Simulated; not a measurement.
A starting guess for CoMo:

```yaml
crystal:
  lattice:
    - [0.00000, 2.37057, 2.37057]
    - [2.37057, 0.00000, 2.37057]
    - [2.37057, 2.37057, 0.00000]
  atoms:
    - { symbol: Co, position: [0.00000, 0.00000, 0.00000], spin: 3.0 }
    - { symbol: Mo, position: [0.50000, 0.50000, 0.50000] }
```

Q: What pressure does DFT-PBE with PAW potentials find here?

A: 18.0 GPa.

Q: Cell and atoms are relaxed under the start's symmetry. What changes?

A: The volume grows by 7.5 % and the energy changes by -53 meV/atom; space group Fm-3m. Structure at the end of this first relaxation, on a coarse k-mesh:
```yaml
crystal:
  lattice:
    - [0.00000, 2.42878, 2.42878]
    - [2.42878, 0.00000, 2.42878]
    - [2.42878, 2.42878, 0.00000]
  atoms:
    - { symbol: Co, position: [0.00000, 0.00000, 0.00000] }
    - { symbol: Mo, position: [0.50000, 0.50000, 0.50000] }
```

The start of the workflow was typed in or built on a structure type; neither database checked (COD, Materials Project) lists it. Its standing as an ambient phase is unchecked. The PBE relaxation kept the symmetry of its start; its stability against distortions is not shown here. The workflow began spin-polarised and lost its moments. Its formation energy is positive at this level, so the cell may be metastable or incomplete.

Potentials: the earlier of the program's two PAW sets.
